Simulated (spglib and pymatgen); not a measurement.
An unreduced description of a crystal follows.

```yaml
crystal:
  lattice:
    - [3.11736, -4.96491, -1.89591]
    - [-4.49443, 1.59633, 1.24272]
    - [-5.70227, 3.38190, -5.41925]
  atoms:
    - { symbol: Ni, position: [0.55141, 0.20641, 0.78227] }
    - { symbol: Ni, position: [0.05141, 0.68738, 0.01457] }
    - { symbol: Ni, position: [0.05141, 0.04871, 0.28227] }
    - { symbol: Ni, position: [0.55141, 0.68864, 0.42907] }
    - { symbol: Ni, position: [0.05141, 0.16961, 0.66137] }
    - { symbol: Ni, position: [0.05141, 0.27288, 0.92907] }
    - { symbol: Ni, position: [0.55141, 0.32731, 0.16137] }
    - { symbol: Ni, position: [0.55141, 0.10314, 0.51457] }
    - { symbol: Si, position: [0.55141, 0.84215, 0.10848] }
    - { symbol: Si, position: [0.05141, 0.53387, 0.33516] }
    - { symbol: Si, position: [0.55141, 0.61547, 0.83516] }
    - { symbol: Si, position: [0.05141, 0.76055, 0.60848] }
```

### Question
Find the space group, the conventional cell and the occupied Wyckoff positions.

### Answer
Orthorhombic, point group mmm, Pearson symbol oP12; the primitive cell holds 12 atoms. Sites, in one of the equivalent choices of origin:

Space group Pnma (No. 62); a = 4.929 Å, b = 3.697 Å, c = 7.002 Å, α = 90.00°, β = 90.00°, γ = 90.00°

```csv
atom,site,symmetry,x,y,z
Si,4c,.m.,0.2092,0.7500,0.1133
Ni,4c,.m.,0.4579,0.2500,0.2928
Ni,4c,.m.,0.1712,0.7500,0.4396
```

The structure is the DFT-relaxed one (GGA, GGA+U or r2SCAN) of Materials Project entry mp-1118. Worked out with spglib and pymatgen to 0.01 Å.
